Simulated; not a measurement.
Zn2SnO4:
```cif
data_O8Sn2Zn4
_chemical_formula_sum 'Zn4 Sn2 O8'
_space_group_name_H-M_alt 'P 1'
_space_group_IT_number 1
_cell_length_a 6.10695
_cell_length_b 6.10695
_cell_length_c 6.10695
_cell_angle_alpha 60.000
_cell_angle_beta 60.000
_cell_angle_gamma 60.000
loop_
_space_group_symop_operation_xyz
  'x, y, z'
loop_
_atom_site_label
_atom_site_type_symbol
_atom_site_fract_x
_atom_site_fract_y
_atom_site_fract_z
_atom_site_occupancy
Zn1 Zn 0.62500 0.62500 0.62500 1
Zn2 Zn 0.12500 0.62500 0.62500 1
Zn3 Zn 0.62500 0.12500 0.62500 1
Zn4 Zn 0.62500 0.62500 0.12500 1
Sn1 Sn 0.25000 0.25000 0.25000 1
Sn2 Sn 0.00000 0.00000 0.00000 1
O1 O 0.86753 0.86753 0.86753 1
O2 O 0.39742 0.86753 0.86753 1
O3 O 0.86753 0.39742 0.86753 1
O4 O 0.86753 0.86753 0.39742 1
O5 O 0.38247 0.38247 0.38247 1
O6 O 0.85258 0.38247 0.38247 1
O7 O 0.38247 0.85258 0.38247 1
O8 O 0.38247 0.38247 0.85258 1
```

Relaxed with PBEsol.

Q: Which orbitals make up the states near the band edges in plane-wave PAW PBEsol?

A: Top 1 eV of the valence band: O 2p 79 %, Zn 3d 18 %. Bottom 1 eV of the conduction band: Sn 5s 28 %, O 2p 28 %, Zn 4s 21 %, O 2s 20 %. Projections are on Löwdin-orthogonalised atomic valence shells; empty p or d shells of many metals are not among them.

Q: Tabulate the density of states.

A: States/eV per cell of 14 atoms, in 0.25 eV bins, energy from the valence-band maximum.

| E (eV) | total | O 2p | Zn 3d | Sn 5p |
|---|---|---|---|---|
| -7.85 | 0.83 | 0.44 | 0.09 | 0.01 |
| -7.60 | 1.27 | 0.68 | 0.14 | 0.02 |
| -7.35 | 3.23 | 1.80 | 0.35 | 0.04 |
| -7.10 | 8.65 | 4.58 | 1.17 | 0.06 |
| -6.85 | 1.42 | 0.70 | 0.24 | 0.01 |
| -6.60 | 0.00 | 0.00 | 0.00 | 0.00 |
| -6.35 | 0.21 | 0.11 | 0.05 | 0.02 |
| -6.10 | 2.96 | 1.56 | 0.80 | 0.29 |
| -5.85 | 9.00 | 4.67 | 2.77 | 0.70 |
| -5.60 | 7.64 | 3.79 | 2.65 | 0.47 |
| -5.35 | 9.57 | 4.00 | 4.38 | 0.58 |
| -5.10 | 24.44 | 7.97 | 14.94 | 0.73 |
| -4.85 | 32.15 | 8.08 | 23.12 | 0.30 |
| -4.60 | 17.48 | 4.86 | 11.61 | 0.15 |
| -4.35 | 20.07 | 4.17 | 15.24 | 0.08 |
| -4.10 | 32.52 | 3.77 | 28.04 | 0.17 |
| -3.85 | 10.45 | 2.03 | 7.86 | 0.10 |
| -3.60 | 12.42 | 4.21 | 7.12 | 0.28 |
| -3.35 | 24.09 | 8.36 | 13.39 | 0.72 |
| -3.10 | 13.98 | 8.45 | 4.19 | 0.61 |
| -2.85 | 10.57 | 6.46 | 3.00 | 0.40 |
| -2.60 | 4.31 | 2.85 | 0.90 | 0.14 |
| -2.35 | 10.48 | 8.11 | 1.50 | 0.30 |
| -2.10 | 13.51 | 11.24 | 1.31 | 0.31 |
| -1.85 | 7.42 | 4.89 | 1.73 | 0.24 |
| -1.60 | 3.69 | 2.69 | 0.71 | 0.07 |
| -1.35 | 14.02 | 11.74 | 1.62 | 0.20 |
| -1.10 | 15.62 | 12.00 | 2.65 | 0.37 |
| -0.85 | 9.87 | 7.38 | 1.95 | 0.16 |
| -0.60 | 8.09 | 6.25 | 1.48 | 0.10 |
| -0.35 | 9.41 | 7.57 | 1.62 | 0.05 |
| -0.10 | 12.01 | 9.90 | 1.95 | 0.02 |
| 0.15 | 0.00 | 0.00 | 0.00 | 0.00 |
| 0.40 | 0.00 | 0.00 | 0.00 | 0.00 |
| 0.65 | 0.03 | 0.01 | 0.00 | 0.00 |
| 0.90 | 0.09 | 0.02 | 0.00 | 0.00 |
| 1.15 | 0.14 | 0.04 | 0.00 | 0.00 |
| 1.40 | 0.22 | 0.07 | 0.00 | 0.00 |
| 1.65 | 0.30 | 0.10 | 0.00 | 0.01 |
| 1.90 | 0.41 | 0.15 | 0.00 | 0.01 |
| 2.15 | 0.55 | 0.20 | 0.00 | 0.02 |
| 2.40 | 0.72 | 0.28 | 0.01 | 0.03 |
| 2.65 | 1.07 | 0.42 | 0.01 | 0.05 |
| 2.90 | 1.51 | 0.60 | 0.01 | 0.06 |
| 3.15 | 2.15 | 0.83 | 0.02 | 0.11 |
| 3.40 | 4.09 | 1.58 | 0.04 | 0.28 |
| 3.65 | 4.69 | 1.93 | 0.05 | 0.32 |
| 3.90 | 0.02 | 0.01 | 0.00 | 0.00 |
| 4.15 | 0.00 | 0.00 | 0.00 | 0.00 |
| 4.40 | 0.00 | 0.00 | 0.00 | 0.00 |
| 4.65 | 0.33 | 0.02 | 0.00 | 0.19 |
| 4.90 | 1.05 | 0.09 | 0.00 | 0.59 |
| 5.15 | 2.38 | 0.34 | 0.00 | 1.27 |

Space group Fd-3m (spinel). A made-up cell: these elements were put on the sites of a structure type; the Crystallography Open Database copy checked does not list it. Whether it is the stable phase at ambient conditions was not checked. Symmetry was held in the PBEsol relaxation; of distortions, only those at the zone centre were tested. Scalar-relativistic: spin–orbit coupling is off unless named, which matters more the heavier the elements.

Potentials: the earlier of the program's two PAW sets. The files were generated under PBE; for other functionals the program regenerates the frozen cores, and for LDA and PBEsol the local potential too.
